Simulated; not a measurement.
SrTiO3:
Space group I4/mcm (No. 140); a = b = 5.5032 Å, c = 7.7968 Å, α = β = γ = 90.00°

| atom | site | symmetry | x | y | z |
|---|---|---|---|---|---|
| Sr | 4b | -42m | 0.0000 | 0.5000 | 0.2500 |
| O | 4a | 422 | 0.0000 | 0.0000 | 0.2500 |
| Ti | 4c | 4/m.. | 0.0000 | 0.0000 | 0.0000 |
| O | 8h | m.2m | 0.2629 | 0.2371 | 0.0000 |
(The calculation used a cell of 10 atoms; values per cell refer to that cell.)

Relaxed at zero pressure with the unnamed program at the HSE06 level (PAW).

Question: The volume is lowered by 3 % and shape and atoms relax at that volume. What pressure results, and how do the axes share the change?

Answer: 6.2 GPa; a -1.1 %, b -1.1 %, c -0.9 %; the energy rises by 7 meV/atom.

Question: The gap sampled on the k-mesh is 3.39 eV before. And after?

Answer: 3.50 eV.

Question: Give the new structure.

Answer: 
Space group I4/mcm (No. 140); a = b = 5.4448 Å, c = 7.7259 Å, α = β = γ = 90.00°

| atom | site | symmetry | x | y | z |
|---|---|---|---|---|---|
| Sr | 4b | -42m | 0.0000 | 0.5000 | 0.2500 |
| O | 4a | 422 | 0.0000 | 0.0000 | 0.2500 |
| Ti | 4c | 4/m.. | 0.0000 | 0.0000 | 0.0000 |
| O | 8h | m.2m | 0.2677 | 0.2323 | 0.0000 |

The phase is kept; no other phase was compared at this pressure.

The workflow started from an entry of the Crystallography Open Database (COD), which files this formula under 2 space groups. It is not the phase usual at ambient conditions (space group No. 221). The cell was relaxed with HSE06 under the symmetry of its start; whether a distortion lowers the energy is not shown. No spin polarisation was allowed. Spin–orbit coupling is left out wherever it is not named.

Potentials: the later of the program's two PAW sets.
